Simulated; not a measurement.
Input:

TaS2:
Space group P-3m1 (No. 164); a = b = 3.3708 Å, c = 6.0139 Å, α = β = 90.00°, γ = 120.00°

```
atom  site  symmetry       x       y       z
----  ----  --------  ------  ------  ------
Ta      1a      -3m.  0.0000  0.0000  0.0000
S       2d       3m.  0.3333  0.6667  0.2522
```

This is the r²SCAN+D4-relaxed structure.

Problem. All from DFT-r²SCAN+D4 with PAW potentials, unless another level is named. Give the Young's modulus.

Solution. 74.0 GPa.

Problem. And the highest zone-centre frequency?

Solution. 377 cm⁻¹.

This is a known high-temperature phase of the composition, computed here at zero pressure and temperature. Symmetry was held in the r²SCAN+D4 relaxation; whether a distortion lowers the energy is not shown. The run is not spin-polarised. With an odd number of electrons in the cell and no spin polarisation, the count alone makes it a metal. As this level gives no gap, phonon frequencies hold no LO–TO term and depend on the k-mesh and smearing (Fermi–Dirac, 0.1 eV here). Spin–orbit coupling is left out wherever it is not named.

Potentials: the earlier of the program's two PAW sets. The files were generated under PBE; for other functionals the program regenerates the frozen cores, and for LDA and PBEsol the local potential too.
